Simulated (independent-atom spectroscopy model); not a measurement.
k-ratios are calculated against notional pure-element standards by Monte Carlo with 8000 tracks; absorption is included, secondary fluorescence is not, and H to Be give no line.

Question: At 20 keV and take-off angle 40° a compound of density 6.912 g/cm³ gives the k-ratios Eu Lα 0.541, Ga Kα 0.444. It holds only these elements. What is its simplest formula?

Answer: The composition follows by iterating the matrix correction: Eu₃Ga₅, with mass fractions Eu 56.7 %, Ga 43.3 %. The matrix corrections, mass fraction over k-ratio, are Eu 1.05, Ga 0.98; the escaping fractions of the generated X-rays are Eu 0.93, Ga 0.94.

Run: 0.63 s of CPU time on 1 thread of Intel(R) Xeon(R) Processor @ 2.60GHz (shared host), peak memory 0.87 GiB. The time includes the standards where they had not yet been cached.
